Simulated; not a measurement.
This cell of Mg₂Si (antifluorite type, space group Fm-3m) is off equilibrium:

```yaml
crystal:
  lattice:
    - [0.00000, 3.16894, 3.16894]
    - [3.16894, 0.00000, 3.16894]
    - [3.16894, 3.16894, 0.00000]
  atoms:
    - { symbol: Si, position: [0.00000, 0.00000, 0.07364] }
    - { symbol: Mg, position: [0.25000, 0.25000, 0.25000] }
    - { symbol: Mg, position: [0.75000, 0.75000, 0.75000] }
```

All values below come from r2SCAN (plane waves to 500 eV, PAW, scalar-relativistic). k mesh 7×7×7 (Γ-centred), Fermi-Dirac smearing 0.05 eV. The energy includes the smearing's −TS. Stress and pressure are positive under compression. Mg2Si was relaxed with its symmetry unable to fall.

What forces act on the atoms (eV/Å, Cartesian)?


```csv
atom,Fx,Fy,Fz
Si1,-1.402,-1.402,0.000
Mg2,0.701,0.701,0.474
Mg3,0.701,0.701,-0.474
```

Give the stress tensor in GPa and the pressure.


```
   1.87     2.48     0.00
   2.48     1.87     0.00
   0.00     0.00     2.87
```
The pressure, a third of the trace, is 2.20 GPa.

In it atom 1 sits (0.233, 0.233, 0.000) Å away from its relaxed site. What is its energy relative to the relaxed cell?

308 meV/cell.

(For displaced atoms, the force is minus the slope of the energy, and its curvature is a force constant, which sets phonon frequencies.)
